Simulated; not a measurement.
The computed numbers are results of PBEsol, scalar-relativistic (no spin polarisation) in a plane-wave PAW code at 600 eV, Γ-centred 6×6×6 mesh, 0.05 eV Gaussian smearing; PAW files: the program's generated set soft_2.

A crystal of composition X3Zn, relaxed at this level of theory, gives this pattern between 10° and 80°.

Cu Kα1 powder pattern (kinematic, no thermal factors).
2θ (°) (relative intensity): 17.17 (11), 24.37 (10), 29.96 (100), 34.73 (51), 38.99 (6), 42.89 (5), 49.94 (38), 53.20 (3), 56.32 (2), 59.34 (46), 62.26 (13), 65.11 (2), 67.89 (3), 73.31 (6), 75.96 (2), 78.57 (1)

Which lattice and cell does the pattern come from?

Cubic, space group Pm-3m (No. 221), a = 5.161 Å, b = 5.161 Å, c = 5.161 Å, α = 90.00°, β = 90.00°, γ = 90.00°. The line positions fix the lattice at most, not the space group, and lines under 1 % of the strongest aren't listed; this is the group of the computed cell.

A compound X3Zn has these computed properties.

| Item | Value |
| --- | --- |
| Band gap | zero (metallic) |
| Density of states at the Fermi level | 0.92 states/(eV·atom) |
| f electrons (orthogonalised atomic orbitals) | X 0.34 |
| Formation energy from the elements (0 K, uncorrected) | 0.07 eV/atom (unstable against the elements) |
| Bulk modulus (Birch–Murnaghan) | 36 GPa |

Sites: X on 3c, Zn on 1a.

Which element is X?
A. Ac
B. Pa
C. Fr
D. Ra

A. X is Ac, so the compound is Ac3Zn.

The start was a prototype's sites filled with these elements, not a measured cell.

Scalar-relativistic only: spin–orbit splittings of the heavy atoms' levels are missing.

Time and hardware: 5 of the runs behind this (PBEsol single point; inputs of 4 atoms) took 10 to 41 s of wall time each (median 11 s), on 4 threads (processor not recorded). Launch command: `dft run input.yaml --threads 4 --pin off --max-ram 4096MiB --backend cpu --events-out ev --progress --plain --runs-dir out`. The program was a development build.
